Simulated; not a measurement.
ZrS:
```yaml
crystal:
  lattice:
    - [3.60504, 0.00000, 0.00000]
    - [0.00000, 3.60504, 0.00000]
    - [0.00000, 0.00000, 5.54147]
  atoms:
    - { symbol: Zr, position: [0.00000, 0.50000, 0.81291] }
    - { symbol: Zr, position: [0.50000, 0.00000, 0.18709] }
    - { symbol: S, position: [0.00000, 0.50000, 0.29624] }
    - { symbol: S, position: [0.50000, 0.00000, 0.70376] }
```

Relaxed with PBE. Special points in fractions of this cell's reciprocal vectors: Γ (0.000, 0.000, 0.000); X (0.000, 0.500, 0.000); M (0.500, 0.500, 0.000); Z (0.000, 0.000, 0.500); R (0.000, 0.500, 0.500); A (0.500, 0.500, 0.500).

Question: List the band energies nearest the Fermi level at these points for PBE (plane waves, PAW).

Answer: In eV from the Fermi level; about four levels below and three above (degenerate sets whole), none deeper than 8.9 eV; points with the same levels are listed once.

```
k                    below                above
-  -----------------------  -------------------
Γ  -1.00 -0.31 -0.31 -0.02       0.73 1.37 1.74
X  -5.13 -5.13 -5.01 -5.01  0.18 0.18 0.59 0.59
M  -4.46 -4.46 -2.45 -2.45  1.35 1.35 2.88 2.88
Z  -3.00 -3.00 -2.89 -1.60       0.15 0.18 0.18
R  -5.25 -5.25 -5.12 -5.12  0.08 0.08 1.57 1.57
A  -4.53 -4.53 -1.76 -1.76  2.35 2.35 3.02 3.02
```

Space group P4/nmm. The workflow started from a Materials Project entry (that database holds measured and hypothetical structures alike); the Crystallography Open Database files this formula in space group No. 129, but the cells were not matched. Whether it is the stable phase at ambient conditions was not checked. Symmetry was held in the PBE relaxation; its stability against distortions is not shown here. No spin polarisation was allowed. Scalar-relativistic: spin–orbit coupling is off unless named, which matters more the heavier the elements.

Potentials: the earlier of the program's two PAW sets.
